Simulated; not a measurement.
# Formation energy of RaGa in the CrB-type structure

Method: PBE, scalar-relativistic; no spin polarisation; PAW, 600 eV, Γ-centred 8×8×8 mesh, 0.05 eV Gaussian smearing; PAW files: the program's generated set soft_2.

The start was a prototype's sites filled with these elements, not a measured cell.

Symmetry: Cmcm, No. 63, orthorhombic system. Conventional cell: a = 5.308 Å, b = 12.651 Å, c = 4.589 Å, α = 90.00°, β = 90.00°, γ = 90.00°. Ra (site symmetry m2m) is surrounded by 7 Ga at 3.64 to 3.83 Å. Ga (site symmetry m2m) is surrounded by 2 Ga at 2.66 Å. (Neighbours are counted to 15 % beyond the shortest distance.)

The elements were computed in their standard states with the same datasets, cutoff and functional (metals past bismuth relaxed, though not below 94.5 % of their measured volumes, the rest of the way estimated from pressure and bulk modulus). Absolute energies hang on the potentials; compare differences alone.

Energy of the relaxed cell (4 atoms, smearing extrapolated to zero): -38283.438 eV. Elements, in eV/atom: Ra -15358.192, Ga -3783.023.

Task: What is the formation energy?

Result: [-38283.438 − (2 × -15358.192 + 2 × -3783.023)] / 4 = -0.25 eV/atom, or -24 kJ per mole of atoms.

The value is for 0 K, without zero-point energy. A negative value shows stability against the elements alone, not against other compounds or structures.

No spin–orbit coupling, a notable omission for heavy elements.

Wall times with 4 atoms in the input, where recorded: PBE fixed-volume relaxation (7 runs), 48 s to 2.9 min each; PBE single point, 93 s. They ran on 2 threads (processor not recorded). Each time covers all that its run computed. The program was a development build.
